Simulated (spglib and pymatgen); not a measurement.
ZrAu2: tetragonal, a = 3.5704 Å, b = 3.5704 Å, c = 8.8309 Å, α = 90.00°, β = 90.00°, γ = 90.00°.

Give the spacings of the planes (-2 1 3) and (-2 3 1) and the angle between them.

d(-2 1 3) = 1.404 Å, d(-2 3 1) = 0.984 Å, angle between normals 35.8°; both lie in the zone [-2 -1 -1].

Give the spacings of the planes (123) and (3 -2 0) and the angle between them.

d(123) = 1.404 Å, d(3 -2 0) = 0.990 Å, angle between normals 96.3°; both lie in the zone [6 9 -8].

Give the spacings of the planes (3 -1 -1) and (1 3 -2) and the angle between them.

d(3 -1 -1) = 1.120 Å, d(1 3 -2) = 1.094 Å, angle between normals 88.2°; both lie in the zone [112].

Structure: Materials Project mp-1018103, relaxed with DFT. Analysis: spglib and pymatgen, 0.01 Å.
